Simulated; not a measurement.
HgSe (zinc blende): map of one atom of the cell

HgSe (zinc blende)

```
CELL_PARAMETERS angstrom
      0.00000     3.06660     3.06660
      3.06660     0.00000     3.06660
      3.06660     3.06660     0.00000
ATOMIC_POSITIONS crystal
  Se 0.25000 0.25000 0.25000
  Hg 0.00000 0.00000 0.00000
```

In this cell atom 2 (Hg, nearest neighbour Se at 2.656 Å; its periodic images, 4.3 Å or more away, move with it) is moved by u·(1.000, 0.000, 0.000) + v·(0.000, 1.000, 0.000); the rest is frozen.

Calculation: PBEsol (plane waves to 420 eV, PAW, scalar-relativistic). k mesh 8×8×8 (Γ-centred), Fermi-Dirac smearing 0.05 eV. The energy includes the smearing's −TS. Compression counts positive. Points where atoms come too close for the PAW data are left out (x in tables, blank in figures). With partly filled bands, energies and forces of such displacements shift with the k mesh and the smearing. At this level the bands of HgSe touch or barely overlap. HgSe was relaxed with its symmetry unable to fall. Spin-orbit coupling is left out, though Hg is heavy. The PAW data are the program's earlier set. ΔE is measured from the undisplaced structure. Axes are in Å.

ΔE (eV/cell), with u across and v down:

```
v \ u   -0.880  -0.440  0.000  0.440  0.880
------  ------  ------  -----  -----  -----
-0.880       x   2.726  1.158  2.726      x
-0.440   2.726   0.978  0.293  0.978  2.726
0.000    1.158   0.293  0.000  0.293  1.158
0.440    2.726   0.978  0.293  0.978  2.726
0.880        x   2.726  1.158  2.726      x
```

P (GPa), with u across and v down:

| v \ u | -0.880 | -0.440 | 0.000 | 0.440 | 0.880 |
|---|---|---|---|---|---|
| -0.880 | x | 22.5 | 11.7 | 22.5 | x |
| -0.440 | 22.5 | 9.0 | 3.4 | 9.0 | 22.5 |
| 0.000 | 11.7 | 3.4 | 0.0 | 3.4 | 11.7 |
| 0.440 | 22.5 | 9.0 | 3.4 | 9.0 | 22.5 |
| 0.880 | x | 22.5 | 11.7 | 22.5 | x |

Key numbers:

```
Property                                                 Result
------------------------  -------------------------------------
Lowest place on the grid  u = 0.000 Å, v = 0.000 Å (0 meV/cell)
```

The 25 points together took about 6 core-minutes (a rough figure).

(For displaced atoms, the force is minus the slope of the energy, and its curvature is a force constant, which sets phonon frequencies.)
